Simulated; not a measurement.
TiOF:
```
CELL_PARAMETERS angstrom
      3.20471    -3.49813     0.00000
      3.20471     3.49813     0.00000
      0.00000     0.00000     3.08101
ATOMIC_POSITIONS crystal
  Ti 0.00000 0.00000 0.00000
  Ti 0.50000 0.50000 0.50000
  F  0.29952 0.70048 0.00000
  O  0.80116 0.80116 0.50000
  F  0.70048 0.29952 0.00000
  O  0.19884 0.19884 0.50000
```
The run is spin-polarised; directions of the spins, atom by atom: ↑ ↑ 0 0 0 0.

Relaxed with r²SCAN.

Give the Bader charges and basin volumes of the independent atoms, r²SCAN in a plane-wave PAW code.



```
atom  Bader charge (e)  Bader volume (Å³)
----  ----------------  -----------------
Ti1              +2.13                8.2
Ti2              +2.01                8.6
F3               -0.80               12.2
O4               -1.27               13.9
```

Space group Cmmm. The start of the workflow was typed in or built on a structure type; neither database checked (COD, Materials Project) lists it. Its standing as an ambient phase is unchecked. Symmetry was held in the r²SCAN relaxation; whether a distortion lowers the energy is not shown. Magnetic state: ferromagnetic, chosen from 2 collinear starts compared on coarse meshes (ties went to the first, and starts can fall back to one state), not a proven ground state. Other orbital occupations within this spin state were not tried. No Hubbard U is applied.

Potentials: the earlier of the program's two PAW sets. The files were generated under PBE; for other functionals the program regenerates the frozen cores, and for LDA and PBEsol the local potential too.
